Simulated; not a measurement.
### Question
Each is relaxed and computed with an electronic-structure code at the PBE level (PAW). Which is the only one with a gap?
A) SiSe2, anatase
B) HfSi, I4_1md (Hf on 4a, Si on 4a)
C) V2Si, P6_3/mmc (Si on 2c, V on 2a, V on 2d)
D) Co2Si, P4/nmm (Co on 2a, Co on 2c, Si on 2c)

### Answer
A, SiSe2, anatase. SiSe2: gap 0.31 eV (indirect); HfSi: metal; Co2Si: metal; V2Si: metal. Spin orders computed, not proven ground states: Co2Si, P4/nmm (Co on 2a, Co on 2c, Si on 2c) ferromagnetic. Constructed cells (a structure type filled with these elements, in neither database checked): SiSe2, anatase; HfSi, I4_1md (Hf on 4a, Si on 4a); Co2Si, P4/nmm (Co on 2a, Co on 2c, Si on 2c); V2Si, P6_3/mmc (Si on 2c, V on 2a, V on 2d). Began spin-polarised and lost the moments: V2Si, P6_3/mmc (Si on 2c, V on 2a, V on 2d). All cells were relaxed under the symmetry of their starts (and spin orders); stability against distortions was not tested throughout. Rows with no word on spin ran without spin polarisation. Scalar-relativistic: spin–orbit coupling is off unless named, which matters more the heavier the elements.

Potentials: the later of the program's two PAW sets.
